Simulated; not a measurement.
The relaxed structure here is a generated cell of Sn: the first start was made by placing the elements on the sites of a structure type, and the end was not matched to a known phase here, so it may be hypothetical. Known forms of Sn include space group No. 141, 227.

A relaxed structure of Sn. Space group P6/mmm (No. 191), AFLOW prototype A_hP1_191_a (A_f, as in Sn). Level of theory: r2SCAN (plane waves to 500 eV, PAW, scalar-relativistic).

```xyz
1
Lattice="1.6173 -2.7994 0.0000 1.6173 2.7994 0.0000 0.0000 0.0000 3.0496" Properties=species:S:1:pos:R:3 pbc="T T T"
Sn     1.6173     0.0000     0.0000
```

For Sn, the volume per atom is 27.61 Å³ and the density is 7.14 g/cm³. The band gap is zero (metallic) and the density of states at the Fermi level is about 0.40 states/eV/atom (0.05 eV Fermi–Dirac broadening, 17×17×15 k-mesh). The shortest distances comes out as Sn–Sn 3.05 Å. The k-mesh is 17×17×15.

No spin polarisation in the result.

The relaxation began from a two-atom cell with only P-1 symmetry, so the hexagonal symmetry was found by the run and not set at its start. Distortions that need a larger cell were not tried.

It was reached from a disturbed copy of a Pm-3m (No. 221) cell (simple cubic type), against which it lies -0.01 eV/atom. This is too small to settle the order of the two: the cubic cell's energy shifts by about 0.03 eV/atom between 10×10×10 and 15×15×15 k-meshes.
